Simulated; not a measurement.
TaN:
```
CELL_PARAMETERS angstrom
      5.18011     0.00000     0.00000
     -2.59006     4.48611     0.00000
      0.00000     0.00000     2.89379
ATOMIC_POSITIONS crystal
  Ta 0.00000 0.00000 0.00000
  Ta 0.33333 0.66667 0.50000
  Ta 0.66667 0.33333 0.50000
  N  0.39331 0.00000 0.00000
  N  0.60669 0.60669 0.00000
  N  0.00000 0.39331 0.00000
```

Relaxed with PBEsol.

Q: Decompose the optical modes at the zone centre into irreducible representations, and say which are infrared and Raman allowed.

A: Point group -6m2: Γ_opt = A1' + A1'' + A2' + 2A2'' + 4E' + E''. Infrared: A2'', E'. Raman: A1', E', E''.

Q: Assign frequencies (DFPT, the unnamed program at the PBEsol level (PAW)).

A: A2'' 148, E' 188, A1'' 189, E' 229, E'' 578, A2'' 596, E' 602, A1' 620, E' 651, A2' 703 cm⁻¹.

Space group P-62m. The cell was relaxed with PBEsol under the symmetry of its start. The run is not spin-polarised. As this level gives no gap, phonon frequencies hold no LO–TO term and depend on the k-mesh and smearing (Fermi–Dirac, 0.1 eV here). Scalar-relativistic: spin–orbit coupling is off unless named, which matters more the heavier the elements.

Potentials: the earlier of the program's two PAW sets. The files were generated under PBE; for other functionals the program regenerates the frozen cores, and for LDA and PBEsol the local potential too.
